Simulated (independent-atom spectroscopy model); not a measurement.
Simulated for a thin foil from relativistic binary-encounter-Bethe cross sections with tabulated yields, Coster-Kronig feeding and branching; no absorption or detector response. Only a fixed set of main lines is modelled (Kα, Kβ; from Sc Lℓ, Lη, Lα, Lβ1-4,6,15, Lγ1-3; from Gd Mα and Mβ, which are rough), and Siegbahn partners within 80 eV are merged at their weighted mean. Lines under 0.5 % are left out. Conditions: 300 keV beam, spectrum up to 20 keV.

Problem. Which composition gives this spectrum?

| energy (keV) | relative intensity |
| --- | --- |
| 0.678 | 6.9 |
| 0.693 | 1.8 |
| 0.776 | 78.8 |
| 0.791 | 22.6 |
| 0.866 | 4.4 |
| 1.037 | 4.7 |
| 1.068 | 1.8 |
| 1.188 | 96.2 |
| 1.219 | 40.7 |
| 1.291 | 5.3 |
| 4.289 | 1.8 |
| 4.730 | 0.57 |
| 4.838 | 46.8 |
| 5.263 | 20.7 |
| 5.276 | 3.2 |
| 5.363 | 4.8 |
| 5.613 | 7.6 |
| 6.054 | 3.4 |
| 6.335 | 1.9 |
| 6.925 | 100.0 |
| 7.649 | 13.5 |
| 9.876 | 86.4 |
| 10.980 | 12.4 |

In this model the signal per atom, relative to the largest, is 1.00 for the peak at 6.925, 0.962 for the peak at 1.188, 0.935 for the peak at 4.838.

A. Ce₃CoGe₂
B. CeCoGe
C. CeCo₂Ge₂
D. Ce₂Co₃Ge₅

Solution. C. Assignments: 0.678 Co Lℓ, 0.693 Co Lη, 0.776 Co Lα1,2, 0.791 Co Lβ1, 0.866 Co Lβ3,4, 1.037 Ge Lℓ, 1.068 Ge Lη, 1.188 Ge Lα1,2, 1.219 Ge Lβ1, 1.291 Ge Lβ3,4, 4.289 Ce Lℓ, 4.730 Ce Lη, 4.838 Ce Lα1,2, 5.263 Ce Lβ1, 5.276 Ce Lβ4, 5.363 Ce Lβ3, 5.613 Ce Lβ2,15, 6.054 Ce Lγ1, 6.335 Ce Lγ2,3, 6.925 Co Kα1,2, 7.649 Co Kβ1,3, 9.876 Ge Kα1,2, 10.980 Ge Kβ1,3. Intensity over signal per atom gives Co 100.0/1.00 ≈ 100, Ge 96.2/0.962 ≈ 100, Ce 46.8/0.935 ≈ 50, in the ratio 2 : 2 : 1.
